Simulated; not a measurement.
## Bi2Te2Pb2S3: what a change does to the field gradients

Base: a COD entry (perhaps calculated rather than measured), its atoms then relaxed with PBE in this cell.

```xyz
18
Lattice="4.2605 0.0000 0.0000 -2.1303 3.6897 0.0000 0.0000 0.0000 33.8180" Properties=species:S:1:pos:R:3 pbc="T T T"
Bi    0.0000    2.4598    6.8628
Bi    2.1303    1.2299   26.9551
Bi    0.0000    2.4598   13.4619
Bi    2.1303    1.2299   20.3560
Te    0.0000    2.4598   25.1634
Te    2.1303    1.2299    8.6546
Te    0.0000    0.0000   11.6696
Te    0.0000    0.0000   22.1484
Pb    0.0000    2.4598   30.4011
Pb    2.1303    1.2299    3.4169
Pb    0.0000    0.0000    0.0000
Pb    0.0000    0.0000   16.9090
S     0.0000    0.0000   28.7055
S     0.0000    0.0000    5.1125
S     0.0000    2.4598    1.7058
S     2.1303    1.2299   32.1122
S     0.0000    2.4598   18.6081
S     2.1303    1.2299   15.2099
```

Sites (sets of like atoms) are named by element and the number of their first atom in this list.

Method: Kohn–Sham DFT, PBE, plane waves and PAW, scalar-relativistic, 420 eV cutoff, Γ-centred 8×8×1 k-points, Fermi–Dirac smearing 0.02 eV.

Gradients in 10²¹ V/m²:

```tsv
site	atoms	V_zz base	η base	V_zz variant	η variant
Bi1	1, 2	-0.73	0.00	-0.74	0.25
Bi3	3, 4	-0.78	0.00	-0.93	0.13
Te5	5, 6	0.95	0.00	0.95	0.00
Te7	7, 8	1.06	0.00	1.63	0.80
Pb9	9, 10	0.70	0.00	0.70	0.04
Pb11	11	0.62	0.00	0.62	0.00
Pb12	12	0.85	0.00	2.12	0.14
S13	13, 14	0.093	0.00	0.092	0.16
S17	17, 18	0.091	0.00	-1.10	0.89
S15	15, 16	-0.34	0.00	-0.34	0.01
```

(1) Which change was made?
A. x and y stretched by 1 %, ions relaxed
B. volume scaled by 1.03, ions relaxed
C. atom 12 (Pb) moved by 0.15 Å along (0.150, 0.000, 0.000) Å
D. volume scaled by 0.97, ions relaxed

## Answers

(1) C. The largest change of V_zz along a kept axis is on Te7, from 1.06 to 1.63. The whole tensor moves most on Pb12, by 2.00 along its most changed direction. Small gradients that grow severalfold: S17 (0.091 to -1.10). In per cent, |V_zz| changes by +1 to +18 on Bi, 0 to +53 on Te, 0 on Pb (all sites that start above 0.5, bar those whose gradient vanishes or changes sign or whose main axis turns by over 40°). Where |V_zz| stays above 0.1 and the axes keep their order, η moves most on Te7, from 0.00 to 0.80. On Pb12, S17 the largest principal value lies along another axis in the second run, so the two V_zz can't be compared directly.

Spin–orbit coupling is left out, which by the program's warning shifts gradients at and beside heavy atoms such as Bi and Pb by some per cent, and by up to a factor of two. With a gap of 0.4 eV on this mesh, small gradients can still move by 0.1 × 10²¹ V/m² or more as the k-mesh gets denser.

Run times: 5 timed runs behind this (inputs of 18 atoms) took 40 to 69 s of wall time each (median 46 s), on 4 threads of Arm Neoverse V1. Launch command: `dft run input.yaml --threads 4 --pin off --max-ram 8192MiB --backend cpu --events-out ev --progress --plain --runs-dir out`. The hosts were shared, and the program was a development build.
